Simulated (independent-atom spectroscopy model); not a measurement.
X-ray reflectivity of Be / Si

Model calculation of the specular X-ray reflectivity by Parratt recursion with Névot-Croce roughness and Henke factors; no beam divergence or background; θ is the grazing angle of incidence, not 2θ. Photon energy 17479.3 eV; layers from the top.

```csv
layer,density (g/cm³),thickness (nm),roughness of its top (nm)
Be,1.8,2.54,0.48
Si,2.33,substrate,0.85
```

(θ (°), log₁₀ R): (0.100, -0.02), (0.150, -1.74), (0.200, -2.50), (0.250, -3.11), (0.300, -3.64), (0.350, -4.08), (0.400, -4.39), (0.450, -4.57), (0.500, -4.69), (0.550, -4.81), (0.600, -4.94), (0.650, -5.08), (0.700, -5.25), (0.750, -5.43), (0.800, -5.63), (0.850, -5.83), (0.900, -6.04), (0.950, -6.24), (1.000, -6.45), (1.050, -6.64), (1.100, -6.83), (1.150, -7.02), (1.200, -7.20), (1.250, -7.38), (1.300, -7.57), (1.350, -7.76), (1.400, -7.95), (1.450, -8.15), (1.500, -8.35), (1.550, -8.55), (1.600, -8.76), (1.650, -8.97)

The reflectivity stays below one half from 0.15° on. Away from its ends the grid shows no minima deeper than 0.02 in log₁₀ R, and log₁₀ R is -9.0 at 1.65°.
